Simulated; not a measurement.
A run. Input:

Input:
```yaml
crystal:
  lattice:
    - [3.9724680887, 0.0, 0.0]
    - [0.0, 3.9724680887, 0.0]
    - [0.0, 0.0, 34.0]
  periodic: [true, true, false]
  atoms:
    - { symbol: Ti, position: [0.0, 0.0, 0.4447464919] }
    - { symbol: O, position: [0.5, 0.0, 0.4423224669] }
    - { symbol: O, position: [0.0, 0.5, 0.4423224669] }
    - { symbol: Sr, position: [0.5, 0.5, 0.5] }
    - { symbol: O, position: [0.0, 0.0, 0.5] }
    - { symbol: Ti, position: [0.0, 0.0, 0.5552535081] }
    - { symbol: O, position: [0.5, 0.0, 0.5576775331] }
    - { symbol: O, position: [0.0, 0.5, 0.5576775331] }
kpoints:
  mp_grid: { grid: [10, 10, 1] }
hamiltonian:
  xc: r2scan
  dispersion: d4
  pseudopotentials: { kind: paw }
scf:
  occupations: { method: gaussian, width: 0.005 }
relax:
  f_tol: 0.005
  max_steps: 150
output:
  eigenvalues: true
  stress: true
  write_potential: true
  volumetric_format: []
```

Output (shortened):

```
WARN output.stress: scf.convergence.dr2_threshold = 2.5e-8 eV (the default of a walk held to its f_tol) is looser than the 8e-10 eV advised for a printed …
Relaxation: its limit of steps is 150 (relax.max_steps)
Pseudopotentials: kind: paw
Pseudopotential: Ti, paw, valence charge 12
Pseudopotential: O, paw, valence charge 6
Pseudopotential: Sr, paw, valence charge 10
Functional definition: r2SCAN
Crystal: 8 atoms, lattice volume = 536.537 Å³
Basis set: ecut = 500 eV, 13571 PW (Γ), exchange–correlation on 120×120×1000 points (64 copies of the dense FFT grid, shifted against one another)
Bands: 40, of which v1, the nominal top of the filled ones, is band 32 counted from 1 (31 counted from 0)
Symmetry: 16 space group operations
Space group: P4/mmm (ITA 123), of the structure as read, at distance tolerance 8.1e-5 Å
k-points: 21 of 100
PAW frozen core: Ti, regenerated for the run's functional
PAW frozen core: O, regenerated for the run's functional
PAW frozen core: Sr, regenerated for the run's functional
Initial wavefunctions: pseudopotential atomic-orbital guess
Eigensolver: davidson
Functional: x = r2scan, c = r2scan; τ floored in thin density (d = 2e-4 eV/Å³)
all-band conjugate gradients solve this SCF's bands
SCF 1 converged in 9 iterations: F = -11418.568620 eV  dr2 = 1.68e-8
relax step   1: F+E_penalty+E_count = -11418.56861966 eV  Δ(F+E_penalty+E_count) = +0.000e0 eV  max|allowed force component| = 3.321e-1 eV/Å  Δτ_max = 0.0000 Å  (9 SCF iters, dr2 threshold 6.25e-7 eV, accepted)
density extrapolation: transplant  |δρ|_rms = 2.909e-2 e/Å³  SAD shift = 5.012e-2 e/Å³
Crystal: 8 atoms, lattice volume = 536.537 Å³
Initial density: handed on by an earlier stage of this run
Initial wavefunctions: those handed on with the density
SCF 2 converged in 7 iterations: F = -11418.615493 eV  dr2 = 1.41e-6
relax step   2: F+E_penalty+E_count = -11418.61549327 eV  Δ(F+E_penalty+E_count) = -4.687e-2 eV  max|allowed force component| = 5.432e-1 eV/Å  Δτ_max = 0.0684 Å  (7 SCF iters, dr2 threshold 6.89e-6 eV, accepted)
density extrapolation: transplant  |δρ|_rms = 2.921e-2 e/Å³  SAD shift = 1.516e-2 e/Å³
Crystal: 8 atoms, lattice volume = 536.537 Å³
SCF 3 converged in 6 iterations: F = -11418.624926 eV  dr2 = 1.25e-6
relax step   3: F+E_penalty+E_count = -11418.62492552 eV  Δ(F+E_penalty+E_count) = -9.432e-3 eV  max|allowed force component| = 1.133e-2 eV/Å  Δτ_max = 0.0187 Å  (6 SCF iters, dr2 threshold 1.84e-5 eV, accepted)
Crystal: 8 atoms, lattice volume = 536.537 Å³
SCF 4 converged in 4 iterations: F = -11418.624926 eV  dr2 = 1.67e-8
relax step   4: F+E_penalty+E_count = -11418.62492579 eV  Δ(F+E_penalty+E_count) = -2.750e-7 eV  max|allowed force component| = 1.208e-2 eV/Å  Δτ_max = 0.0000 Å  (4 SCF iters, accepted)
density extrapolation: transplant  |δρ|_rms = 2.927e-2 e/Å³  SAD shift = 4.796e-4 e/Å³
Crystal: 8 atoms, lattice volume = 536.537 Å³
SCF 5 converged in 5 iterations: F = -11418.624935 eV  dr2 = 1.43e-8
relax step   5: F+E_penalty+E_count = -11418.62493503 eV  Δ(F+E_penalty+E_count) = -9.236e-6 eV  max|allowed force component| = 2.429e-4 eV/Å  Δτ_max = 0.0007 Å  (5 SCF iters, accepted)
Crystal: 8 atoms, lattice volume = 536.537 Å³
SCF 6 converged in 2 iterations: F = -11418.624935 eV  dr2 = 8.16e-9
WARN: The output density's exchange-correlation potential varies sharply where the density is thin …
SCF converged after 2 iterations
Stability not checked: this state was not tested for a lower state beside it, because too few of the mixer's solves of this state at the end of the SCF gave a …
Free energy (F): -11418.624935 eV
Harris-Foulkes:  -11418.624935 eV  (|F-HF|=3.69e-10)
Internal energy: -11418.624935 eV  (E = F + TS)
E sigma→0 (E₀):  -11418.624935 eV
Fermi energy:    -4.571595 eV
--- Per-component energies (eV) ---
  E_band       = -1423.990418
  E_kinetic    = 1663.842132
  E_local      = -158883.849487  (includes V_loc(G=0)·N_el)
  E_nonlocal   = 441.738667
  E_hartree    = 78421.053367
  E_xc         = -717.990464
  E_vxc        = -975.289366  (∫ρ·V_xc dr)
  E_paw        = -5621.985504  (= ΣΔE_a)
  E_vpaw       = -575.520839  (= ΣTr[D̂ρ^β])
  E_aug_tail   = 0.005382  (compensation charges beyond the density's cutoff)
  E_vtau       = 62.968686  (kinetic-family band-sum trace: ∫τ·v_τ [+ j·A + Jᵃ·Aᵃ] dr)
  E_ewald      = 73279.729915
  E_disp       = -0.356289  (pairwise vdW)
  E_core_change = -0.812655  (= ΣΔE_core)
  E_smearing   =  0.000000  (= −TS)
  E_closure    =  0.000000  (closes the sum)
  Σ components = -11418.624935   (vs F -11418.624935, Δ=0.00e0)
--- Forces (eV/Å), atoms counted from 1 ---
  atom   1  Ti     0.00000000     0.00000000    -0.00019522
  atom   2  O      0.00000000     0.00000000     0.00002223
  atom   3  O      0.00000000     0.00000000     0.00002223
  atom   4  Sr     0.00000000     0.00000000     0.00000000
  atom   5  O      0.00000000     0.00000000     0.00000000
  atom   6  Ti     0.00000000     0.00000000     0.00019522
  atom   7  O      0.00000000     0.00000000    -0.00002223
  atom   8  O      0.00000000     0.00000000    -0.00002223
  max |Σ_I F_I| component: 0.0 eV/Å
--- 2D stress c σ (N/m, compression-positive) ---
      -11.105855       0.000000       0.000000
        0.000000     -11.105855       0.000000
        0.000000       0.000000       0.000000
  P = ½ c Tr σ = -11.1059 N/m
  The stress holds the Pulay correction. Without it, at fixed plane waves: P = -11.1529 N/m
  The stress includes an estimate of the error left by incomplete SCF convergence (largest component  0.0000 N/m …
--- Band table (eV; the first three rows and the last of 21) ---
  k-point 0: bands = ["-65.0282", "-65.0264", "-40.5300", "-40.4371", "-40.0510", "-40.0510", "-40.0474", "-40.0474", "-39.5198", "-24.6127", "-23.6712", "-23.2930", "-22.7920", "-22.7624", "-20.9774", "-20.9774", "-20.4580", "-10.6156", "-9.3548", "-9.3548", …
  k-point 1: bands = ["-65.0281", "-65.0263", "-40.5292", "-40.4369", "-40.0576", "-40.0528", "-40.0508", "-40.0472", "-39.5175", "-24.6254", "-23.6239", "-23.2643", "-22.7899", "-22.7499", "-20.9728", "-20.9440", "-20.4707", "-10.6164", "-9.5254", "-9.3908", …
  k-point 2: bands = ["-65.0279", "-65.0261", "-40.5270", "-40.4364", "-40.0747", "-40.0669", "-40.0503", "-40.0467", "-39.5115", "-24.6604", "-23.4951", "-23.2053", "-22.7585", "-22.7211", "-20.9606", "-20.8611", "-20.5020", "-10.6181", "-9.8739", "-9.4845", …
  k-point 20: bands = ["-65.0263", "-65.0245", "-40.5186", "-40.4331", "-40.1050", "-40.1050", "-40.1010", "-40.1010", "-39.4926", "-24.5262", "-22.8024", "-22.8024", "-22.4758", "-22.4758", "-20.8723", "-20.8063", "-20.8063", "-10.5590", "-10.0843", …
  band table: 40 of 40 bands, residual norms ≤ 1.0e-3 eV
--- Relaxed structure (5 steps of the walk, 5 accepted, 0 SCFs on fresh bases) ---
  F+E_penalty+E_count = -11418.62493503 eV   max|allowed force component| = 2.429e-4 eV/Å
  cell:  # Å, volume = 536.5371 Å³
    - [3.9724680887, 0.0, 0.0]
    - [0.0, 3.9724680887, 0.0]
    - [0.0, 0.0, 34.0]
  atoms:
    - { symbol: Ti, position: [0.0, 0.0, 0.445997538263548] }
    - { symbol: O, position: [0.49999999999999994, 0.0, 0.4444797986250347] }
    - { symbol: O, position: [0.0, 0.49999999999999994, 0.4444797986250347] }
    - { symbol: Sr, position: [0.49999999999999994, 0.49999999999999994, 0.49999999999999994] }
    - { symbol: O, position: [0.0, 0.0, 0.49999999999999994] }
    - { symbol: Ti, position: [0.0, 0.0, 0.5540024617364518] }
    - { symbol: O, position: [0.49999999999999994, 0.0, 0.5555202013749652] }
    - { symbol: O, position: [0.0, 0.49999999999999994, 0.5555202013749652] }
```

Cost: about 6 core-minutes (a rough figure) on shared cores.

This run is a variant of the relaxed cell: strain +4 % along x, +4 % along y, atoms relaxed.

The layer was typed in or built on a layer type; whether it exists free-standing was not checked. The strained cell keeps its size and symmetry.

Potentials: the later of the program's two PAW sets.

The program is a plane-wave DFT code.
